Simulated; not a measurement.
Relaxed IrO2 (rutile):

```xyz
6
Lattice="4.5293 0.0000 0.0000 0.0000 4.5293 0.0000 0.0000 0.0000 3.1799" Properties=species:S:1:pos:R:3 pbc="T T T"
Ir     0.0000     0.0000     0.0000
Ir     2.2647     2.2647     1.5900
O      1.3970     1.3970     0.0000
O      3.6617     0.8676     1.5900
O      0.8676     3.6617     1.5900
O      3.1323     3.1323     0.0000
```

Scan: atom 3 (O, nearest neighbour Ir at 1.976 Å; its periodic images, 3.2 Å or more away, move with it) is displaced along Cartesian z, direction (0.000, 0.000, 1.000) in Cartesian axes, by s. The other atoms stay.

Method: PBE (plane waves to 420 eV, PAW, scalar-relativistic). k mesh 8×8×12 (Γ-centred), Fermi-Dirac smearing 0.05 eV. Energies are smeared free energies. With partly filled bands, energies and forces of such displacements shift with the k mesh and the smearing. IrO2 is run without spin polarisation and with no Hubbard U. IrO2 was relaxed with its symmetry unable to fall. Spin-orbit coupling is left out, though Ir is heavy. The PAW data are the program's earlier set. ΔE is measured from the undisplaced structure.

The scan covers s from -0.400 to 0.400 Å in 11 points.

Is the energy the same for equal positive and negative displacements?

Even: the same for both signs. With its periodic images moving along, the atom's site symmetry in this cell is mm2.

What is the force constant k = d²E/ds² of this move at s = 0?

21.0 eV/Å².

(For displaced atoms, the force is minus the slope of the energy, and its curvature is a force constant, which sets phonon frequencies.)
